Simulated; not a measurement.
Input file for the program:

Input:
```yaml
crystal:
  lattice:
    - [0.0, 2.8751967703, 2.8751967703]
    - [2.8751967703, 0.0, 2.8751967703]
    - [2.8751967703, 2.8751967703, 0.0]
  atoms:
    - { symbol: Tb, position: [0.5, 0.5, 0.5], spin: 5.92 }
    - { symbol: As, position: [0.0, 0.0, 0.0], spin: 0.03 }
kpoints:
  mp_grid: { grid: [12, 12, 12] }
basis: { xc_grid: 2 }
hamiltonian:
  xc: pbesol
  pseudopotentials: { kind: paw }
magnetization: { spin_polarized: true }
scf:
  occupations: { method: gaussian, width: 0.05 }
checkpoint: { read: metal.run }
output: { bader: true, populations: true }
```

Output (shortened):

```
Tb: projections on atomic orbitals take those of the free atom [Kr 4d10] 4f9 5s2 5p6 5d0 6s2, of charge +0.00 (hamiltonian.pseudopotentials.projection_atoms) …
Pseudopotential: Tb, paw, valence charge 19
Pseudopotential: As, paw, valence charge 15
Functional definition: PBEsol
Crystal: 2 atoms, lattice volume = 47.537 Å³
Basis set: ecut = 420 eV, 941 PW (Γ), exchange–correlation on 60×60×60 points (8 copies of the dense FFT grid, shifted against one another)
Bands: 28, of which v1, the nominal top of the filled ones, is band 17 counted from 1 (16 counted from 0)
Symmetry: 48 space group operations
Space group: Fm-3m (ITA 225), of the structure as read, at distance tolerance 3.6e-5 Å
k-points: 72 of 1728
Stability of the state it starts from, as read at its close in the collinear treatment …
Starting moments: Σ|m| = 5.95 μB on 2 of 2 sites; this step starts from the density that it was given
iter 1 solved again at ethr=7.87e-9 eV; its pass at ethr=3.10e-3 eV (dr2=2.68e-6 eV) is discarded
SCF iter   1: F=—  HF=-14653.171293 eV  |F-HF|=—  |Δ(HF+E_count)|=         —  Δρ=2.53e-7 (↑7.60e-8 ↓2.53e-7)  dr2=1.99e-11  dr2_m=7.06e-12  M=5.985 μB ∫|m|=6.011 μB  β_m=0.30  ethr=7.87e-9  ⟨swp⟩=3.8  Hψ=30555  notcnv=0
preconditioner: auto → Kerker (q_TF=auto, 2.580 Å⁻¹)
spin=Collinear: Kerker preconditioning applied to the charge; magnetization (m = ρ↑ − ρ↓) channel mixes plain (no charge-response kernel on spin).
SCF iter   2: F=-14653.171293 eV  HF=-14653.171293 eV  |F-HF|=1.09e-11  |Δ(HF+E_count)|=   1.63e-8  Δρ=1.85e-7 (↑4.86e-8 ↓1.85e-7)  dr2=1.17e-11  dr2_m=4.06e-12  M=5.985 μB ∫|m|=6.011 μB  ethr=1.00e-12  ⟨swp⟩=6.3  Hψ=15258  notcnv=0
SCF 1 converged in 2 iterations: F = -14653.171293 eV  dr2 = 1.17e-11
this state was not tested for a lower state beside it, because too few of the mixer's solves of this state at the end of the SCF gave a reading for the test …
SCF converged after 2 iterations
Magnetization: 5.9851 μB (19.9925 up, 14.0075 down)
Absolute magnetization: 6.0099 μB (∫|ρ↑−ρ↓|, with the PAW one-centre terms)
Spin contamination: 0.0437 ħ² per cell (⟨S²⟩ above its minimum at these occupations)
Per-site moments (μB) at R_I (Å): [(5.914577668739172, 1.18601866774875), (-0.009943390056215716, 1.18601866774875)]
Free energy (F): -14653.171293 eV
Harris-Foulkes:  -14653.171293 eV  (|F-HF|=1.09e-11)
Internal energy: -14653.168938 eV  (E = F + TS)
E sigma→0 (E₀):  -14653.170115 eV
Entropy (-TS):   -0.002355 eV (-1.177 meV/atom)
Fermi energy:    12.628762 eV
--- Per-component energies (eV) ---
  E_band       = -197.409020
  E_kinetic    = 460.656436
  E_local      = -4279.190847  (includes V_loc(G=0)·N_el)
  E_nonlocal   = -6.750438
  E_hartree    = 1981.974480
  E_xc         = -269.344354
  E_vxc        = -287.383701  (∫ρ·V_xc dr)
  E_paw        = -8400.567034  (= ΣΔE_a)
  E_vpaw       = -48.689662  (= ΣTr[D̂ρ^β])
  E_aug_tail   = 0.000004  (compensation charges beyond the density's cutoff)
  E_ewald      = -4141.651749
  E_core_change = 1.704565  (= ΣΔE_core)
  E_smearing   = -0.002355  (= −TS)
  E_closure    =  0.000000  (closes the sum)
  Σ components = -14653.171293   (vs F -14653.171293, Δ=0.00e0)
  [band-id]    e_kinetic+e_local+e_nonlocal+2·e_hartree+e_vxc+e_vpaw+e_augmentation_tail = -197.409248   (vs E_band -197.409020, Δ=-2.28e-4)
--- Band table (eV; the first three rows and the last of 144) ---
  k-point 0 ↑: bands = ["-33.3447", "-21.8680", "-21.8680", "-21.8516", "-21.8516", "-21.8516", "-9.8592", "-9.8592", "-9.8592", "1.4702", "8.1568", "8.1568", "8.1568", "8.3361", "8.3361", "8.3361", "9.1267", "13.3953", "13.3953", "13.3953", "13.9343", …
  k-point 1 ↑: bands = ["-33.3440", "-21.8681", "-21.8681", "-21.8515", "-21.8515", "-21.8515", "-9.8784", "-9.8603", "-9.8603", "1.5585", "8.1531", "8.1618", "8.1618", "8.3325", "8.3325", "8.3363", "9.1290", "12.5265", "12.8062", "12.8062", "14.1211", …
  k-point 2 ↑: bands = ["-33.3419", "-21.8683", "-21.8683", "-21.8515", "-21.8514", "-21.8514", "-9.9302", "-9.8633", "-9.8633", "1.8096", "8.1431", "8.1767", "8.1767", "8.3229", "8.3229", "8.3367", "9.1353", "11.3032", "12.0114", "12.0114", "14.4674", …
  k-point 71 ↓: bands = ["-30.7429", "-21.8710", "-21.8688", "-21.8541", "-21.8541", "-21.8531", "-8.1868", "-8.1868", "-8.1168", "2.8154", "10.2482", "10.5177", "10.5177", "12.5879", "12.7312", "12.7312", "12.8025", "13.0587", "13.0587", "13.2455", …
--- Löwdin populations: 2 sites ---
  site symbol       q [e]    m [muB]
     0     Tb     18.9140     5.9221
     1     As     15.0301     0.0305
  spilling = 0.001642 (of n_electrons = 34.000000)
--- Bader charges: 2 sites ---
  site symbol  charge [e]  shift [e]    m [muB]
     0     Tb      1.5093     0.0000     5.9588
     1     As     -1.5093     0.0000     0.0263
  shift: an alarm, by how much a part of what the PAW files miss would move the charge. Where it is large, compare
  with a run on PAW files of another source; a small one proves nothing
  estimated error of the sums over rays = 5.7e-4 e
```

Cost: about 40 core-seconds (a rough figure) on shared cores.

The workflow started from an entry of the Crystallography Open Database (COD). Its standing as an ambient phase is unchecked. The PBEsol relaxation kept the symmetry of its start; whether a distortion lowers the energy is not shown. The final state is ferromagnetic, the only order run, not a proven ground state. The cell computed holds one magnetic atom, so no antiferromagnetic order was within reach. Caveat: open 4f shells can settle in a state that is not the lowest. No Hubbard U is applied. Scalar-relativistic: spin–orbit coupling is off unless named, which matters more the heavier the elements.

Potentials: the later of the program's two PAW sets.

The program is a plane-wave DFT code.
